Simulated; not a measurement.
# A decomposition energy, worked out: CdF3

All numbers below come from DFT PBE, scalar-relativistic, plane waves, PAW. All cells share a 420 eV cutoff and Γ-centred k meshes spaced at most about 0.3 Å⁻¹ (about 0.25 or finer for metals, 2π included). Spin is collinear in cells that carry moments; the others ran without spin or lost their moments.

The zero of energy is the elements' standard structures at the same level (F₂ as a molecule); no fitted shifts are applied.

Temperature and zero-point effects are left out. The magnetic state reached may not be the lowest.

A trial structure of CdF3 (reached from: random cell; relaxed: space group Im-3m (No. 229), a = 4.691 Å) has a formation energy of -1.301 eV/atom. At its composition the lowest mixture among the elements and 1 reference phase computed alike (others may be missing) consists of these:

```json
{"phase": "F2 (gas)", "source": "element", "ΔE_f (eV/atom)": "0.000"}
{"phase": "CdF2 (Fm-3m)", "source": "Materials Project", "ΔE_f (eV/atom)": "-2.177"}
```

Question: Write the balanced decomposition and find its energy per atom, per formula unit and per mole of formula units.

Answer: Balancing Cd and F gives 2 CdF3 → F2 + 2 CdF2. The left side holds 8 atoms, and the products take 2/8 (F2) and 6/8 (CdF2) of them. The mixture therefore lies at 2/8 × (0.000) + 6/8 × (-2.177) = -1.633 eV/atom. The reaction energy is -1.633 − (-1.301) = -0.332 eV/atom. Times 4 atoms that is -1.328 eV per CdF3, and times 96.485 it is -128 kJ per mole of CdF3. Decomposition is downhill, so the trial structure is unstable against this mixture. Entropy of the gas would favour the products further at finite temperature.
